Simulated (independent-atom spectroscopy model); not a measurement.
# Electron backscattering and penetration of Li₂H₂Pd

Material: Li₂H₂Pd, density 4.185 g/cm³ (from a DFT-relaxed cell). Monte Carlo simulation with 6000 electron tracks, free-atom Dirac elastic cross sections and the Joy-Luo stopping power; no straggling, secondaries or channelling.

Beam tilt 0° from the normal.

```
beam (keV)  backscatter coefficient  mean exit energy / beam energy  depth holding 99 % of tracks (nm)  median deposition depth (nm)  radius holding 90 % of exits (nm)
         2                     0.32                            0.70                                 65                            20                                 29
         7                     0.32                            0.70                                400                           130                                210
        50                     0.35                            0.71                               9800                          3000                               5700
```

Run: 1.8 s of CPU time on 1 thread of Intel(R) Xeon(R) Processor @ 2.60GHz (shared host), peak memory 0.87 GiB.
